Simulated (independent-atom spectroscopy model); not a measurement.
# Ion backscattering of HoGaPt

Material: HoGaPt, density 12.432 g/cm³ (from a DFT-relaxed cell). Calculated for a thin film: kinematic factor at the mean atomic weight, Rutherford cross section in the laboratory frame with L'Ecuyer screening, area = atoms × cross section. Energy loss, isotope splitting and nuclear resonances are left out, resolution is ideal, and atoms about as light as the ion give no peak.

Conditions: 2 MeV ⁴He ions, scattering angle 160°.

```csv
energy (keV),assignment,relative intensity,kinematic factor,cross section (b/sr)
1600,Ga,15.9,0.8001,1.31
1820,Ho,74.0,0.9101,6.09
1847,Pt,100.0,0.9235,8.24
```

Question: How do the shares of the listed intensity compare with the atomic fractions?

Answer: Pt: 52.7 % of the intensity, 33.3 % of the atoms; Ho: 39.0 % of the intensity, 33.3 % of the atoms; Ga: 8.4 % of the intensity, 33.3 % of the atoms. The Rutherford cross section grows roughly as Z².
